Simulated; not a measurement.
Se:
```
Se
1.0
    3.70116     0.00000     0.00000
    0.00000     4.90678     0.00000
    0.00000     0.00000    30.00000
Se
3
Cartesian
  0.00000   0.00000  15.00000
  1.85058   1.67663  15.87693
  1.85058   3.23016  14.12307
```
Free-standing layer in the xy plane with vacuum along z and no interaction between images.

Relaxed with r²SCAN+D4. r²SCAN+D4 in a plane-wave PAW code gives a gap of 1.62 eV.

What gap does HSE06 give on the same cell (PAW)?

1.98 eV, 0.36 eV more. The hybrid was solved on a coarser mesh and at special points; its gap is the smallest among all of these.

```tsv
k	v1 r²SCAN+D4	c1 r²SCAN+D4	v1 HSE06	c1 HSE06
Γ	0.00	1.70	[?]	[?]
X	-1.45	2.30	-1.80	2.82
S	-0.43	2.30	[?]	[?]
Y	-0.88	2.01	[?]	[?]
```

Top valence (v1) and lowest conduction level (c1) in eV from each method's valence maximum (which need not be a listed point): supply the withheld HSE06 values.


- Γ, v1 HSE06: 0.00
- Γ, c1 HSE06: 2.09
- Y, v1 HSE06: -1.13
- Y, c1 HSE06: 2.37
- S, v1 HSE06: -0.50
- S, c1 HSE06: 2.71

Cost on shared cores: the r²SCAN+D4 run (SCF on a 10×8×1 mesh, then bands and DOS) about 3 core-minutes (a rough figure), the HSE06 run (SCF on 6×6×1, then a few points) very roughly 13 core-minutes; the tasks are unlike.

Space group P2/m (β-tellurene-type). The layer was typed in or built on a layer type; whether it exists free-standing was not checked. The cell was relaxed with r²SCAN+D4 under the symmetry of its start; whether a distortion lowers the energy is not shown. Scalar-relativistic: spin–orbit coupling is off unless named, which matters more the heavier the elements.

Potentials: the later of the program's two PAW sets.
